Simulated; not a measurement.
## RaS (NiAs-type structure)

Computed with an electronic-structure code (plane waves, PAW, 600 eV cutoff): PBEsol, scalar-relativistic, no spin polarisation, 6×6×4 k-mesh, Gaussian smearing of 0.05 eV. The datasets are the program's generated set soft_2.

```
Ra S
1.0
     4.49768    0.00000    0.00000
    -2.24884    3.89510    0.00000
     0.00000    0.00000    7.91440
Ra S
2 2
Direct
  0.00000 0.00000 0.00000
  0.00000 0.00000 0.50000
  0.33333 0.66667 0.25000
  0.66667 0.33333 0.75000
```

This is a trial structure: the heavier alkaline earths' oxides and chalcogenides take the rock-salt structure.

The cell has space group P6_3/mmc (read at 0.01 Å). In it the stress is 0.01, 0.01, -0.03, 0.00, 0.00, 0.00 GPa and the largest force component 0.000 eV/Å. Each change below starts from this cell, without further relaxation. Stress is in GPa, positive in compression, in the order xx, yy, zz, yz, xz, xy; energies are counted from the cell above.

Task: What happens when atom 1 (Ra) is moved by 0.08 Å along z?

Result: The energy changes by 17.1 meV per cell, and the force on it along the shift is -0.428 eV/Å (−F/u = 5.35 eV/Å²). Stress: 0.06, 0.06, -0.02, 0.00, 0.00, 0.00.
```
atom  Fx (eV/Å)     Fy      Fz
 Ra1      0.000  0.000  -0.428
 Ra2      0.000  0.000   0.276
  S3      0.000  0.000   0.085
  S4      0.000  0.000   0.066
```
In a harmonic crystal the energy would rise by −½F·u = ½ × 5.35 × 0.08² eV = 17.1 meV, which matches.

Task: What stress follows from an engineering strain of -1 % in yy, atoms carried along?

Result: 0.26, 0.72, 0.22, 0.00, 0.00, 0.00 GPa; the energy changes by 3.2 meV per cell. The gap on the mesh goes from 2.27 eV to 2.23 eV.
```
atom  Fx (eV/Å)      Fy     Fz
 Ra1      0.000   0.000  0.000
 Ra2      0.000   0.000  0.000
  S3      0.000   0.031  0.000
  S4      0.000  -0.031  0.000
```
The change of the stress over the strain gives a clamped-atom stiffness of about 71 GPa for this component, a secant value that lies under the elastic constant in tension and over it in compression, by several per cent for each per cent of strain.
In a harmonic crystal the energy would rise by V(½Cε² − σ₀ε), with σ₀ the stress of the unstrained cell, = 3.2 meV, which matches.

Kohn–Sham gaps of semilocal functionals lie under measured ones, often by a third or more. These numbers lack spin–orbit coupling.

Time and hardware: 3 timed runs behind this (PBEsol single point; inputs of 4 atoms) took 3.5 to 12 s of wall time each, on 4 threads of Intel Xeon Platinum 8375C (Ice Lake). Launch command: `dft run input.yaml --threads 4 --pin off --max-ram 4096MiB --backend cpu --events-out ev --progress --plain --runs-dir out`. The hosts were shared, so the times are rough. The program was a development build.
